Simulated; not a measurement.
WN4Si2:
```yaml
crystal:
  lattice:
    - [2.89071, 0.00000, 0.00000]
    - [-1.44535, 2.50343, 0.00000]
    - [0.00000, 0.00000, 40.00000]
  atoms:
    - { symbol: N, position: [0.33333, 0.66667, 0.41310] }
    - { symbol: Si, position: [0.66667, 0.33333, 0.42543] }
    - { symbol: N, position: [0.66667, 0.33333, 0.46875] }
    - { symbol: W, position: [0.00000, 0.00000, 0.50000] }
    - { symbol: N, position: [0.66667, 0.33333, 0.53125] }
    - { symbol: Si, position: [0.66667, 0.33333, 0.57457] }
    - { symbol: N, position: [0.33333, 0.66667, 0.58690] }
```
Free-standing layer in the xy plane with vacuum along z and no interaction between images.

Relaxed with r²SCAN+D4. Special points in fractions of this cell's reciprocal vectors: Γ (0.000, 0.000, 0.000); M (0.500, 0.000, 0.000); K (0.333, 0.333, 0.000).

Q: List the band energies nearest the valence-band maximum at these points for DFT-r²SCAN+D4 with spin–orbit coupling with PAW potentials.

A: In eV from the valence-band maximum; about four levels below and three above (degenerate sets whole), none deeper than 8.9 eV; points with the same levels are listed once.

```json
[
 {"k": "Γ", "below": "-2.86 -2.86 0.00 0.00", "above": "2.93 2.93 3.30 3.30"},
 {"k": "M", "below": "-2.37 -2.37 -1.31 -1.31", "above": "2.69 2.69 3.22 3.22"},
 {"k": "K", "below": "-2.77 -2.67 -0.55 -0.13", "above": "2.23 2.23 4.73"}
]
```

Space group P-6m2 (MA2Z4 (prismatic core, outer Z over the empty site)-type). The layer was typed in or built on a layer type; whether it exists free-standing was not checked. The r²SCAN+D4 relaxation kept the symmetry of its start; whether a distortion lowers the energy is not shown. The run is not spin-polarised.

Potentials: the later of the program's two PAW sets.
